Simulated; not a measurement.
Formation energy of RaPd2 in the AlB2-type structure

Level of theory: DFT, PBE, scalar-relativistic, no spin polarisation; plane waves to 600 eV with PAW datasets, 8×8×8 k-mesh, Gaussian smearing of 0.05 eV; PAW files: the program's generated set soft_2.

The start was a prototype's sites filled with these elements, not a measured cell.

The structure is hexagonal, space group P6/mmm (No. 191). The conventional cell has a = 4.559 Å, b = 4.559 Å, c = 4.618 Å, α = 90.00°, β = 90.00°, γ = 120.00°. Ra (site symmetry 6/mmm) has 12 Pd at 3.50 Å as nearest neighbours. Around Pd (site symmetry -6m2) lie 3 Pd at 2.63 Å. (Neighbours are counted to 15 % beyond the shortest distance.)

The elements were computed in their standard states with the same datasets, cutoff and functional (metals past bismuth relaxed, though not below 94.5 % of their measured volumes, the rest of the way estimated from pressure and bulk modulus). Absolute energies hang on the potentials; compare differences alone.

Energy of the relaxed cell (3 atoms, smearing extrapolated to zero): -29305.110 eV. Elements, in eV/atom: Ra -15358.192, Pd -6972.854.

Problem. What is the formation energy?

Solution. [-29305.110 − (1 × -15358.192 + 2 × -6972.854)] / 3 = -0.40 eV/atom, or -39 kJ per mole of atoms.

The value is for 0 K, without zero-point energy. A negative value shows stability against the elements alone, not against other compounds or structures.

For elements this heavy, spin–orbit coupling would shift levels and gaps; it isn't included here.

Wall times with 3 atoms in the input, where recorded: PBE fixed-volume relaxation (7 runs), 52 to 59 s each; PBE single point, 91 s. They ran on 2 threads (processor not recorded). This isn't a like-for-like benchmark. The program was a development build.
